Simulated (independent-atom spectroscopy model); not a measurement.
Calculated: angle-resolved photoelectron peak ratio of a uniform film on a substrate, with effective attenuation lengths from TPP-2M inelastic mean free paths (nominal band gaps) corrected for elastic scattering by the single-scattering albedo, Dirac-Hartree-Slater cross sections, magic-angle geometry in the dipole approximation. Angles are from the surface normal. Film CdTe (5.44 g/cm³) on Si (2.33 g/cm³), photon energy 1486.7 eV, peaks Te 3d5/2 (film) and Si 2s (substrate).

Attenuation lengths: 1.58 nm for the film peak in the film, 2.16 nm for the substrate peak in the film and 2.75 nm in the substrate.

**Question.** The model is R = R∞·[1 − exp(−d/(L_f cos θ))]/exp(−d/(L_s cos θ)), with L_f and L_s the lengths of the film and substrate peaks in the film, and R∞ = 2.910 the ratio of the two bulk signals. How thick is the film?

| emission angle (°) | film/substrate ratio |
| --- | --- |
| 0 | 2.98 |
| 10 | 3.04 |
| 20 | 3.22 |
| 30 | 3.58 |
| 40 | 4.20 |
| 45 | 4.69 |
| 50 | 5.36 |
| 55 | 6.33 |

**Answer.** d = 1.3 nm. At normal emission 1 − exp(−d/L_f) = 0.561 and exp(−d/L_s) = 0.548, which gives R ≈ 2.98.
